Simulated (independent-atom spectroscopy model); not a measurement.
Simulated: angle-resolved photoelectron peak ratio of a uniform film on a substrate, with effective attenuation lengths from TPP-2M inelastic mean free paths (nominal band gaps) corrected for elastic scattering by the single-scattering albedo, Dirac-Hartree-Slater cross sections, magic-angle geometry in the dipole approximation. Angles are from the surface normal. Film Sc (2.7 g/cm³) on Si (2.33 g/cm³), photon energy 1486.7 eV, peaks Sc 2p3/2 (film) and Si 2s (substrate).

Attenuation lengths: 2.47 nm for the film peak in the film, 2.95 nm for the substrate peak in the film and 2.75 nm in the substrate.

Task: The model is R = R∞·[1 − exp(−d/(L_f cos θ))]/exp(−d/(L_s cos θ)), with L_f and L_s the lengths of the film and substrate peaks in the film, and R∞ = 2.807 the ratio of the two bulk signals. How thick is the film?

```
emission angle (°)  film/substrate ratio
                 0                 0.380
                10                 0.386
                20                 0.406
                30                 0.442
                40                 0.503
                45                 0.548
                50                 0.607
                55                 0.686
```

Result: d = 0.32 nm. At normal emission 1 − exp(−d/L_f) = 0.122 and exp(−d/L_s) = 0.897, which gives R ≈ 0.380.
